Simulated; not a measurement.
An input:

Input:
```yaml
crystal:
  lattice:
    - [-2.9234963475, 2.9234963475, 2.7769617192]
    - [2.9234963475, -2.9234963475, 2.7769617192]
    - [2.9234963475, 2.9234963475, -2.7769617192]
  atoms:
    - { symbol: Rb, position: [0.0, 0.0, 0.0] }
kpoints:
  mp_grid: { grid: [10, 10, 10] }
  band_path:
    path:
      - [[0.0, 0.0, 0.0], [0.0, 0.0, 0.5], [-0.5, 0.5, 0.5], [0.0, 0.0, 0.0], [0.4755665429, 0.4755665429, -0.4755665429]]  # Γ-X-M-Γ-Z
      - [[-0.4755665429, 0.5244334571, 0.4755665429], [-0.5, 0.5, 0.5]]  # Z_0-M
      - [[0.0, 0.0, 0.5], [0.25, 0.25, 0.25], [0.0, 0.5, 0.0], [0.0, 0.0, 0.0]]  # X-P-N-Γ
    npoints: 14
hamiltonian:
  xc: r2scan
  pseudopotentials: { kind: paw }
scf:
  n_extra_bands: 8
  convergence: { dr2_threshold: 0.0000000001 }
  occupations: { method: gaussian, width: 0.1 }
checkpoint: { write: metal.run }
output:
  forces: true
  stress: true
  eigenvalues: true
  cutoff_correction: 700 eV
  dos:
    e_range: [-15.0, 12.0]
    de: 0.05
    nscf_kmesh: { grid: [16, 16, 16] }
    projected: { site_lists: { cell: [Rb] } }
```

Problem. How many symmetry operations and irreducible k-points will the run report?

Solution. 16 operations, 102 of 1000 k-points.

Problem. With a cutoff of 500 eV, how many plane waves at Γ?

Solution. 2387.

It took around 50 core-seconds (rough) on shared server cores.

Space group I4/mmm (body-centred tetragonal). The first step of the workflow began from a Materials Project structure, measured or hypothetical; the Crystallography Open Database copy checked does not list it. It is not the phase usual at ambient conditions (space group No. 229). The r²SCAN relaxation kept the symmetry of its start; its stability against distortions is not shown here.

Potentials: the later of the program's two PAW sets.

The program is a plane-wave DFT code.
